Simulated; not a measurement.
# Li4Zr3O8: a ladder of calculations

Cell of run 1: a Materials Project structure (computed, not necessarily an observed phase).

```cif
data_Li4Zr3O8
_symmetry_space_group_name_H-M 'C222'
_symmetry_Int_Tables_number 21
_cell_length_a 6.1466
_cell_length_b 9.0384
_cell_length_c 6.2161
_cell_angle_alpha 90.000
_cell_angle_beta 90.000
_cell_angle_gamma 90.000
loop_
_atom_site_label
_atom_site_type_symbol
_atom_site_symmetry_multiplicity
_atom_site_Wyckoff_symbol
_atom_site_fract_x
_atom_site_fract_y
_atom_site_fract_z
Li1 Li 4 k 0.2500 0.7500 0.7554
Li3 Li 2 d 0.0000 0.0000 0.5000
Li4 Li 2 b 0.5000 0.0000 0.0000
Zr5 Zr 2 a 0.0000 0.0000 0.0000
Zr6 Zr 4 k 0.2500 0.2500 0.7227
O8 O 8 l 0.7586 0.0223 0.2323
O10 O 4 h 0.5000 0.7327 0.5000
O11 O 4 g 0.5000 0.2590 0.0000
```

One atom of each set is listed; the run and its k-mesh use a cell of 15 atoms with edges of 5.47, 5.47, 6.22 Å.

All runs are DFT with the program (plane waves and PAW, scalar-relativistic unless spin–orbit coupling is named, Γ-centred meshes, Fermi–Dirac smearing where given) in this cell.

Run 1: PBE, gradients read without the response of the cores, atoms as given; 420 eV, 4×4×4 k-points, smearing 0.02 eV.
Run 2: r2SCAN, gradients read without the response of the cores, atoms as given; 500 eV, 4×4×4 k-points, smearing 0.02 eV.
Run 3: PBEsol, gradients read without the response of the cores, atoms as given; 420 eV, 4×4×4 k-points, smearing 0.02 eV; the PAW files are those made for PBE.

```json
{"run": "1", "Zr5 V_zz (η)": "8.93 (0.25)", "Zr6 V_zz (η)": "-11.89 (0.00)", "O8 V_zz (η)": "-2.31 (0.63)", "O10 V_zz (η)": "-2.40 (0.73)", "O11 V_zz (η)": "1.58 (0.97)"}
{"run": "2", "Zr5 V_zz (η)": "?", "Zr6 V_zz (η)": "?", "O8 V_zz (η)": "?", "O10 V_zz (η)": "?", "O11 V_zz (η)": "?"}
{"run": "3", "Zr5 V_zz (η)": "8.92 (0.25)", "Zr6 V_zz (η)": "-11.83 (0.01)", "O8 V_zz (η)": "-2.35 (0.58)", "O10 V_zz (η)": "-2.33 (0.83)", "O11 V_zz (η)": "-1.57 (0.99)"}
```

V_zz in 10²¹ V/m²; 5 of the 8 sets of like atoms are followed.

Task: Estimate the row of run 2.

Result: Zr5: 9.12 (0.26); Zr6: -11.95 (0.00); O8: -2.26 (0.69); O10: -2.39 (0.70); O11: 1.57 (0.96). It lies nearest to run 1, from whose tensors on these sites it differs by 0.19 at most (largest principal value of the difference, on Zr5). On some sites the largest principal value moves to another axis from run to run, and the sign of V_zz can flip with it. On O11 η is near 1, so the change of sign is little more than a relabelling of axes.

Without spin–orbit coupling (the program notes it for Zr) the gradients can shift by some per cent, and by up to a factor of two, as the program warns. In runs 1, 2, 3 the atoms aren't at the calculated equilibrium (largest force 0.49, 0.68, 0.74 eV/Å). The cell isn't the equilibrium one in runs 2, 3 (calculated pressure -6, -7 GPa), and the entry's cell may itself be off.

Cost: 3 timed runs behind this (inputs of 15 atoms) took 15 to 33 s of wall time each, on one thread of Intel Xeon Platinum 8488C (Sapphire Rapids). Launch command: `dft run input.yaml --threads 1 --pin off --max-ram 3072MiB --backend cpu --events-out ev --progress --plain --runs-dir out`. The hosts were shared with other jobs. The program was a development build.
